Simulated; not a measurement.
A starting guess for Pd:

```yaml
crystal:
  lattice:
    - [2.54489, 0.00000, 0.00000]
    - [0.00000, 2.54489, 0.00000]
    - [0.00000, 0.00000, 2.54489]
  atoms:
    - { symbol: Pd, position: [0.00000, 0.00000, 0.00000] }
```

Task: What pressure does the unnamed program at the PBE level (PAW) find here?

Result: 11.9 GPa.

Task: Cell and atoms are relaxed under the start's symmetry. What changes?

Result: The volume grows by 8.3 % and the energy changes by -47 meV/atom; space group Pm-3m. Structure at the end of this first relaxation, on a 13×13×13 k-mesh:
```yaml
crystal:
  lattice:
    - [2.61313, 0.00000, 0.00000]
    - [0.00000, 2.61313, 0.00000]
    - [0.00000, 0.00000, 2.61313]
  atoms:
    - { symbol: Pd, position: [0.00000, 0.00000, 0.00000] }
```

A made-up cell: these elements were put on the sites of a structure type; neither database checked (COD, Materials Project) lists it. It is not the phase usual at ambient conditions (space group No. 225). The PBE relaxation kept the symmetry of its start; whether a distortion lowers the energy is not shown. The run is not spin-polarised.

Potentials: the later of the program's two PAW sets.
